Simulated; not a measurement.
HfScTaN3:
```
CELL_PARAMETERS angstrom
      3.14211     0.00000     0.00000
     -1.57106     2.72115     0.00000
      0.00000     0.00000     7.66829
ATOMIC_POSITIONS crystal
  Hf 0.00000 0.00000 0.99632
  Sc 0.33333 0.66667 0.33791
  Ta 0.66667 0.33333 0.66713
  N  0.66667 0.33333 0.16459
  N  0.00000 0.00000 0.50543
  N  0.33333 0.66667 0.82862
```

Relaxed with PBEsol. Special points in fractions of this cell's reciprocal vectors: Γ (0.000, 0.000, 0.000); M (0.500, 0.000, 0.000); K (0.333, 0.333, 0.000); A (0.000, 0.000, 0.500); L (0.500, 0.000, 0.500); H (0.333, 0.333, 0.500).

**Question.** List the band energies nearest the Fermi level at these points for DFT-PBEsol with PAW potentials.

**Answer.** In eV from the Fermi level; about four levels below and three above (degenerate sets whole), none deeper than 8.9 eV; points with the same levels are listed once.

```csv
k,below,above
Γ,-2.60 -2.60 -0.74 -0.74 -0.46,1.45 1.60 1.60
M,-4.91 -3.61 -3.41 -3.37,0.85 1.24 2.64
K,-5.36 -5.36 -5.32 -4.90 -4.68,0.14 0.50 0.64
A,-3.58 -3.58 -0.48 -0.48 -0.17,0.58 1.09 1.09
L,-4.37 -3.87 -2.09 -1.17,2.64 2.68 3.29
H,-5.41 -5.25 -5.03 -4.70,0.60 0.88 0.93
```

Space group P3m1. The start of the workflow was typed in or built on a structure type; neither database checked (COD, Materials Project) lists it. Whether it is the stable phase at ambient conditions was not checked. The cell was relaxed with PBEsol under the symmetry of its start; its stability against distortions is not shown here. No spin polarisation was allowed. With an odd number of electrons in the cell and no spin polarisation, the count alone makes it a metal. Spin–orbit coupling is left out wherever it is not named.

Potentials: the earlier of the program's two PAW sets. The files were generated under PBE; for other functionals the program regenerates the frozen cores, and for LDA and PBEsol the local potential too.
